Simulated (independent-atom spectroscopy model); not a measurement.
Simulated: angle-resolved photoelectron peak ratio of a uniform film on a substrate, with effective attenuation lengths from TPP-2M inelastic mean free paths (nominal band gaps) corrected for elastic scattering by the single-scattering albedo, Dirac-Hartree-Slater cross sections, magic-angle geometry in the dipole approximation. Angles are from the surface normal. Film AlAs (3.51 g/cm³) on SiC (3.21 g/cm³), photon energy 5414.7 eV, peaks As 2p3/2 (film) and Si 1s (substrate).

Attenuation lengths: 6.93 nm for the film peak in the film, 6.16 nm for the substrate peak in the film and 5.94 nm in the substrate.

Q: The model is R = R∞·[1 − exp(−d/(L_f cos θ))]/exp(−d/(L_s cos θ)), with L_f and L_s the lengths of the film and substrate peaks in the film, and R∞ = 0.5575 the ratio of the two bulk signals. How thick is the film?

```csv
emission angle (°),film/substrate ratio
0,0.138
10,0.141
20,0.149
30,0.163
40,0.189
45,0.208
50,0.233
55,0.268
```

A: d = 1.5 nm. At normal emission 1 − exp(−d/L_f) = 0.195 and exp(−d/L_s) = 0.784, which gives R ≈ 0.138.
